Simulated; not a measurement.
BaF2:
```yaml
crystal:
  lattice:
    - [4.35755, 0.00000, 0.00000]
    - [-2.17877, 3.77375, 0.00000]
    - [0.00000, 0.00000, 5.99620]
  atoms:
    - { symbol: Ba, position: [0.33333, 0.66667, 0.25000] }
    - { symbol: Ba, position: [0.66667, 0.33333, 0.75000] }
    - { symbol: F, position: [0.00000, 0.00000, 0.50000] }
    - { symbol: F, position: [0.00000, 0.00000, 0.00000] }
    - { symbol: F, position: [0.66667, 0.33333, 0.25000] }
    - { symbol: F, position: [0.33333, 0.66667, 0.75000] }
```

Tensor components refer to the Cartesian frame of this cell.

### Question
Give the high-frequency dielectric tensor and the Born effective charge tensors of the independent atoms from DFPT, DFT-PBEsol with PAW potentials.

### Answer

ε∞:
```
2.85  0.00  0.00
0.00  2.85  0.00
0.00  0.00  2.66
```
Z* of atom 1 (Ba), rows: field, columns: displacement, in e:
```
2.97  0.00  0.00
0.00  2.97  0.00
0.00  0.00  2.31
```
Z* of atom 3 (F), rows: field, columns: displacement, in e:
```
-1.42   0.00   0.00
 0.00  -1.42   0.00
 0.00   0.00  -1.18
```
Z* of atom 5 (F), rows: field, columns: displacement, in e:
```
-1.54   0.00   0.00
 0.00  -1.54   0.00
 0.00   0.00  -1.13
```

Space group P6_3/mmc. The workflow started from a Materials Project entry (that database holds measured and hypothetical structures alike); the Crystallography Open Database copy checked does not list it. It is not the phase usual at ambient conditions (space group No. 225). The PBEsol relaxation kept the symmetry of its start. At this level the phase is dynamically unstable (imaginary phonons). Spin–orbit coupling is left out wherever it is not named.

Potentials: the later of the program's two PAW sets.
